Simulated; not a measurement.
Here is the system:

MgSe:
```cif
data_MgSe
_chemical_formula_sum 'Mg1 Se1'
_space_group_name_H-M_alt 'P 1'
_space_group_IT_number 1
_cell_length_a 3.89490
_cell_length_b 3.89490
_cell_length_c 3.89490
_cell_angle_alpha 60.000
_cell_angle_beta 60.000
_cell_angle_gamma 60.000
loop_
_space_group_symop_operation_xyz
  'x, y, z'
loop_
_atom_site_label
_atom_site_type_symbol
_atom_site_fract_x
_atom_site_fract_y
_atom_site_fract_z
_atom_site_occupancy
Mg1 Mg 0.50000 0.50000 0.50000 1
Se1 Se 0.00000 0.00000 0.00000 1
```

This is the PBE-relaxed structure.

### Question
All from PBE (plane waves, PAW), unless another level is named. Give the Bader charges.

### Answer
Mg +1.64, Se -1.64 e.

Space group Fm-3m (rock salt). The PBE relaxation started from a hypothetical tenorite-type cell (C2/c) and ended in rock salt. The volume moved by -28 % from the start of the relaxation.

Potentials: the later of the program's two PAW sets.
